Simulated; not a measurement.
NiO (nearly rock salt), relaxed with r²SCAN (plane waves, PAW): a = b = 2.949 Å, c = 7.194 Å, α = β = 90.00°, γ = 120.00°.

```
Quantity                                               Result
--------------------------------  ---------------------------
gap (eV)                                                 2.39
ΔH_f (eV/atom)                                          -1.15
B₀ by P(V) fit (GPa)                                      217
K_Hill (GPa)                                              217
G_Hill (GPa)                                              101
electron conductivity mass (mₑ)                           1.1
Θ_D (K)                                                   611
spin order, net moment (μB/atom)  antiferromagnetic; net 0.00
```

Problem. The same phase is relaxed and computed with PBEsol in the same code. What are the cell and these values now?

Solution. a = b = 2.9236 Å, c = 7.0887 Å, α = β = 90.00°, γ = 120.00°.

- gap (eV) = 0.73
- ΔH_f (eV/atom) = -0.60
- B₀ by P(V) fit (GPa) = 222
- K_Hill (GPa) = 222
- G_Hill (GPa) = 75.9
- electron conductivity mass (mₑ) = 0.90
- Θ_D (K) = 531
- spin order, net moment (μB/atom) = antiferromagnetic; net 0.00

Spin orders computed, not proven ground states: NiO, nearly rock salt with r²SCAN antiferromagnetic; NiO, nearly rock salt with PBEsol antiferromagnetic. All cells were relaxed under the symmetry of their starts (and spin orders); stability against distortions was not tested throughout. Cells of antiferromagnets are given as chemical subcells. No Hubbard U is applied.

Potentials: the earlier of the program's two PAW sets. The files were generated under PBE; for other functionals the program regenerates the frozen cores, and for LDA and PBEsol the local potential too.

The program is a plane-wave DFT code.

Formation energies count from the lowest solids of the elements computed at the same level, not from gases.
